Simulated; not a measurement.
BaO, in the lowest among the structures calculated here: Fm-3m (No. 225), cF8, rock salt type; a = b = c = 5.489 Å, α = β = γ = 90.00°; O 4b (0.500, 0.500, 0.500); Ba 4a (0.000, 0.000, 0.000). Calculation: PBEsol (plane waves to 420 eV, PAW, scalar-relativistic). Element references, the lowest calculated here: Ba (Im-3m), O (C2/m, ferromagnetic, forced by one molecule a cell; α-O2 is antiferromagnetic); gases are represented by their molecular solids.

**Question.** Predict the formation energy of this Fm-3m form of BaO from the elements from PBEsol.

**Answer.** -2.59 eV/atom.

Static energies, no anion corrections, no zero-point energy. Values are rounded to 0.01 eV/atom. The compounds carry no spin polarisation.
